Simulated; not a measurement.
One crystal and one scan (energy over volume and axial ratio) at two levels, PBE (plane waves to 420 eV, PAW, scalar-relativistic) and r2SCAN (plane waves to 500 eV, PAW, scalar-relativistic), each from its own relaxed cell and on its own mesh. The cell shown is that of PBE.

Mg2Si (antifluorite type, space group Fm-3m)

```
Mg2Si
1.0
    0.00000     3.18221     3.18221
    3.18221     0.00000     3.18221
    3.18221     3.18221     0.00000
Si Mg
1 2
Direct
  0.00000   0.00000   0.00000
  0.25000   0.25000   0.25000
  0.75000   0.75000   0.75000
```

Grid over V/V₀ and (c/a)/(c/a)₀, subscript 0 meaning the relaxed cell; the conventional c axis lies along z; no internal relaxation.

The energy includes the smearing's −TS. Mg2Si was relaxed with its symmetry unable to fall. The PAW data are the program's earlier set. As the smearing reaches across the gap at some points, the response to shear is sensitive to the k mesh, so small differences along c/a are uncertain. Percentages come from the unrounded values. Both scans cover V/V₀ from 0.960 to 1.040 and (c/a)/(c/a)₀ from 0.920 to 1.080.

Results of PBE:

```
Property                                                     Result
-----------------------------------------------------------  ------
Lattice constant a (Å)                                        6.364
Band gap of the relaxed cell, no spin-orbit coupling (eV)      0.22
Shear modulus C′ = (C11 − C12)/2 (fit, atoms clamped) (GPa)      46
```

Problem. What does r2SCAN give for the same quantities?

Solution. 
```csv
quantity,r2SCAN,PBE − r2SCAN
Lattice constant a (Å),6.340,+0.024 (+0.4 %)
"Band gap of the relaxed cell, no spin-orbit coupling (eV)",0.45,-0.23 (-51 %)
"Shear modulus C′ = (C11 − C12)/2 (fit, atoms clamped) (GPa)",52,-6 (-12 %)
```

PBE gives the higher value for: lattice constant a. PBE gives the lower value for: band gap of the relaxed cell, no spin-orbit coupling; shear modulus C′. Neither level is exact: the differences show how much the result hangs on the functional.

(A scan under strain: stresses follow from slopes of the energy per volume, elastic moduli from its curvatures.)
